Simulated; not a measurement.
Clean, relaxed (111) surface of Li, space group Fm-3m (No. 225) (top face towards +c; atoms held fixed, by place in the list: 1):

```yaml
crystal:
  lattice:
    - [3.05340, 0.00000, 0.00000]
    - [-1.52670, 2.64432, 0.00000]
    - [0.00000, 0.00000, 21.98619]
  atoms:
    - { symbol: Li, position: [0.66667, 0.33333, 0.38661] }
    - { symbol: Li, position: [0.33333, 0.66667, 0.49350] }
    - { symbol: Li, position: [0.00000, 0.00000, 0.60084] }
```

The calculation used DFT PBEsol, scalar-relativistic, plane waves, PAW. Settings: cutoff 420 eV, Γ-centred mesh 12×12×1 on the computed 3-atom cell, Gaussian smearing of 0.10 eV; no spin polarisation. A dipole correction removes the field between periodic images along c.

E_ads counts from the clean slab and the free adsorbate (spin-polarised where it has unpaired electrons); negative means bound. With the adsorbate the cell is lengthened along c to keep the vacuum.

Q: B (atom) is put at the hollow (Li-Li-Li) at (0.33, 0.67) site, one adsorbate per 8.1 Å². What structure does it relax to?

A: E_ads = -3.05 eV. Contacts: B–Li 2.25 Å.

```xyz
4
Lattice="3.0534 0.0000 0.0000 -1.5267 2.6443 0.0000 0.0000 0.0000 23.9862" Properties=species:S:1:pos:R:3 pbc="T T T"
Li    1.5267    0.8814    8.5000
Li    0.0000    1.7629   10.8003
Li    0.0000    0.0000   13.2018
B     0.0000    1.7629   14.6083
```

Each end is the local minimum or symmetric point that its start leads to. This isn't the usual crystal structure of Li. The slab is only 5.0 Å thick, so the energies aren't converged with thickness.

For at least one of the starts the bottom face's work function also shifts by over 0.1 eV: the slab is too thin to screen the adsorbate, so the work functions aren't converged with thickness.

The adsorbed runs have no spin polarisation, so weakly bound open-shell ends lie too high.

Wall-clock times, where recorded: PBEsol cell relaxation, 2.4 s on 2 threads of Arm Neoverse V2; PBEsol relaxation (4 runs, 3 to 4 atoms), 7.8 to 78 s each on one thread (processor not recorded); PBEsol single point, 2.8 min on one thread (processor not recorded). This isn't a like-for-like benchmark. Some hosts were shared with other jobs. The program was a development build.
